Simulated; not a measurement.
AlIr (Cmcm), relaxed with PBE (plane waves, PAW): a = 2.844 Å, b = 9.626 Å, c = 4.175 Å, α = β = γ = 90.00°.

- ΔH_f (eV/atom): -0.63

**Question.** The same phase is relaxed and computed with PBEsol in the same code. What are the cell and these values now?

**Answer.** a = 2.854 Å, b = 9.612 Å, c = 4.202 Å, α = 90.00°, β = 90.00°, γ = 90.00°.

ΔH_f (eV/atom): -0.53

Typed or built starts, not in the databases checked: AlIr, Cmcm (Al on 4c, Ir on 4c). All cells were relaxed under the symmetry of their starts (and spin orders); stability against distortions was not tested throughout. Rows with no word on spin ran without spin polarisation. Scalar-relativistic: spin–orbit coupling is off unless named, which matters more the heavier the elements.

Potentials: the earlier of the program's two PAW sets. The files were generated under PBE; for other functionals the program regenerates the frozen cores, and for LDA and PBEsol the local potential too.

The program is a plane-wave DFT code.

Formation energies count from the lowest solids of the elements computed at the same level, not from gases.
